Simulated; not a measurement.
**Property card for C12O13Zn4**

C₁₂O₁₃Zn₄:
```
C12O13Zn4
1.0
    0.00000    11.31540    11.31540
   11.31540     0.00000    11.31540
   11.31540    11.31540     0.00000
O Zn C
26 8 24
Direct
  0.25000   0.25000   0.25000
  0.75000   0.75000   0.75000
  0.04419   0.18677   0.38452
  0.18677   0.04419   0.38452
  0.38452   0.38452   0.04419
  0.38452   0.38452   0.18677
  0.38452   0.04419   0.18677
  0.38452   0.18677   0.04419
  0.04419   0.38452   0.38452
  0.18677   0.38452   0.38452
  0.18677   0.38452   0.04419
  0.04419   0.38452   0.18677
  0.38452   0.04419   0.38452
  0.38452   0.18677   0.38452
  0.95581   0.81323   0.61548
  0.81323   0.95581   0.61548
  0.61548   0.61548   0.81323
  0.61548   0.61548   0.95581
  0.61548   0.95581   0.61548
  0.61548   0.81323   0.61548
  0.95581   0.61548   0.81323
  0.81323   0.61548   0.95581
  0.81323   0.61548   0.61548
  0.95581   0.61548   0.61548
  0.61548   0.95581   0.81323
  0.61548   0.81323   0.95581
  0.30021   0.30021   0.30021
  0.30021   0.30021   0.09936
  0.30021   0.09936   0.30021
  0.09936   0.30021   0.30021
  0.69979   0.69979   0.90064
  0.69979   0.69979   0.69979
  0.69979   0.90064   0.69979
  0.90064   0.69979   0.69979
  0.09089   0.09089   0.40911
  0.40911   0.40911   0.09089
  0.40911   0.09089   0.09089
  0.09089   0.40911   0.40911
  0.09089   0.40911   0.09089
  0.40911   0.09089   0.40911
  0.90911   0.90911   0.59089
  0.59089   0.59089   0.90911
  0.59089   0.90911   0.59089
  0.90911   0.59089   0.90911
  0.90911   0.59089   0.59089
  0.59089   0.90911   0.90911
  0.02679   0.02679   0.47321
  0.47321   0.47321   0.02679
  0.47321   0.02679   0.02679
  0.02679   0.47321   0.47321
  0.02679   0.47321   0.02679
  0.47321   0.02679   0.47321
  0.97321   0.97321   0.52679
  0.52679   0.52679   0.97321
  0.52679   0.97321   0.52679
  0.97321   0.52679   0.97321
  0.97321   0.52679   0.52679
  0.52679   0.97321   0.97321
```

Space group Fm-3m (No. 225); conventional cell a = b = c = 22.631 Å, α = β = γ = 90.00°.

Method: plane-wave PAW PBE+D3(BJ). Structure relaxed to zero pressure with the same functional. Other levels are named where they apply.

Cell and energy:

Volume per atom: 49.96 Å³
Density: 0.70 g/cm³
Formation energy from the elements (no fitted shifts): -0.62 eV/atom

Electronic structure:

- Band gap: 3.22 eV (smallest direct gap 3.22 eV)
- Valence-band maximum: on the Γ–X line, 17 % of the way from Γ
- Conduction-band minimum: at X (3 equivalent valleys)

Mechanics:

* **Bulk modulus (Birch–Murnaghan fit)**: 22.1 GPa
* **Pressure derivative B′**: 4.0

Charges:

- Bader charges = O -1.23 to -1.15, Zn +1.32, C -0.07 to +1.70 e

A made-up cell: these elements were put on the sites of a structure type; neither database checked (COD, Materials Project) lists it. Whether it is the stable phase at ambient conditions was not checked. Symmetry was held in the PBE+D3(BJ) relaxation; its stability against distortions is not shown here. The references are the lowest solids computed at this level, not always the standard phases (solids in place of the gases).

Potentials: the later of the program's two PAW sets.
